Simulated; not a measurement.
# Levels of theory for MgGeAs2 (ordering on zincblende)

All numbers come from an electronic-structure code. These are computed values for a non-magnetic cell that may be hypothetical; none is a measurement.

The cell is an ordered 8-atom cell of MgGeAs2 on the zincblende lattice (Pmn2_1); cell and atoms were relaxed with r2SCAN. The symmetry is Pmn2_1 (No. 31, orthorhombic); conventional cell a = 4.111 Å, b = 8.367 Å, c = 5.807 Å, 24.97 Å³ an atom. Mg is surrounded by 4 As at 2.54–2.71 Å; As is surrounded by 1 Ge at 2.35 Å and 3 Mg at 2.54–2.60 Å; Ge is surrounded by 4 As at 2.35–2.54 Å; As is surrounded by 3 Ge at 2.46–2.54 Å and 1 Mg at 2.71 Å.

```cif
data_structure
_symmetry_space_group_name_H-M 'P 1'
_symmetry_Int_Tables_number 1
_cell_length_a 4.1109
_cell_length_b 8.3667
_cell_length_c 5.8071
_cell_angle_alpha 90.000
_cell_angle_beta 90.000
_cell_angle_gamma 90.000
_cell_volume 199.73
loop_
_atom_site_label
_atom_site_type_symbol
_atom_site_fract_x
_atom_site_fract_y
_atom_site_fract_z
_atom_site_occupancy
Mg1 Mg 0.00000 0.62203 0.98237 1
As1 As 0.50000 0.63806 0.72588 1
Mg2 Mg 0.50000 0.37797 0.48237 1
As2 As 0.00000 0.36194 0.22588 1
Ge1 Ge 0.00000 0.11859 0.02396 1
As3 As 0.50000 0.12211 0.76779 1
Ge2 Ge 0.50000 0.88141 0.52396 1
As4 As 0.00000 0.87789 0.26779 1
```

Relaxed lattice by functional, symmetry kept:

| functional | k mesh | a (Å) | b (Å) | c (Å) | volume (Å³/atom) |
| --- | --- | --- | --- | --- | --- |
| PBE | 6×4×4 | 4.169 | 8.444 | 5.877 | 25.86 |
| r2SCAN | 6×4×4 | 4.111 | 8.367 | 5.807 | 24.97 |

Band edges at fixed r2SCAN geometry:
```
  level  k mesh             gap (eV)      kind  edges  least direct gap (eV)
    PBE   6×4×4  none (overlap 0.08)         –      –                      –
PBE+SOC   6×4×4  none (overlap 0.04)         –      –                      –
 r2SCAN   6×4×4  none (overlap 0.06)         –      –                      –
  HSE06   4×2×4                 0.26  indirect  Y → Γ                   0.32
```
All runs use a smearing of 0.02 eV.
Wave cutoffs: 420 eV, 500 eV (r2SCAN).

HSE06 gives an indirect gap of 0.26 eV, from Y to Γ; the least direct gap is 0.32 eV at Γ. With PBE+SOC the bands overlap by 0.04 eV (counted from 1, band 108 peaks at Y and band 109 bottoms out at Γ): no gap.

The levels disagree on the kind of gap: indirect with HSE06; no gap with PBE, PBE+SOC, r2SCAN.

Only the levels marked +SOC include spin-orbit coupling.

Gaps or overlaps of about a tenth of an eV are at the limit of these meshes: between the points read a gap can be smaller or closed.

The meshes of the hybrids are coarse, so their gaps aren't converged to the digits shown.

Time and hardware: 6 timed runs behind this (inputs of 8 atoms) took 7.4 s to 2.1 min of wall time each (median 77 s), on 2 threads of AMD EPYC 7R13 (Zen 3), plus one NVIDIA H100 GPU for 2 of the runs. Of these: PBE band structure, 39 s on 2 threads; r2SCAN single point, 39 s on 2 threads; PBE relaxation, 1.9 min on 2 threads; HSE06 single point, 2 min on one NVIDIA H100 GPU, with 2 threads; r2SCAN relaxation, 2.1 min on 2 threads. Launch command of the longest: `dft run input.yaml --threads 2 --pin off --max-ram 20275MiB --backend cpu --events-out ev --progress --plain --runs-dir out`. The times give a sense of scale, and aren't a controlled comparison. The hosts were shared with other jobs. The program was a development build.
